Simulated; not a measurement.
AlRh$_{3}$N (anti-perovskite, space group No. 221) at seven volumes, plane-wave PAW PBE, scaled uniformly. One row is withheld.

```
V (Å³/atom)  P (GPa)
-----------  -------
11.958             ?
12.352         15.80
12.746          7.22
13.140          0.00
13.534         -6.05
13.929        -11.12
14.323        -15.36
```

Fit the shown pressures and predict the withheld one.

Third-order Birch–Murnaghan: P = (3/2)B₀(x^(7/2) − x^(5/2))[1 + (3/4)(B′ − 4)(x − 1)] with x = (V₀/V)^(2/3). Least squares on the six rows gives V₀ = 13.140 Å³/atom, B₀ = 219.8 GPa, B′ = 4.87. At V = 11.958, x = 1.0649 and P = 26.08 GPa. The run itself gave 26.02 GPa.

Space group Pm-3m (anti-perovskite). The start of the workflow was typed in or built on a structure type; neither database checked (COD, Materials Project) lists it. Its standing as an ambient phase is unchecked. The PBE relaxation kept the symmetry of its start; its stability against distortions is not shown here. The workflow began spin-polarised and kept a small moment, 0.22 μB per cell at the relaxed volume; that this magnetic state is the lowest is not shown. The volume moved by 20 % from the start of the relaxation.

Potentials: the earlier of the program's two PAW sets.
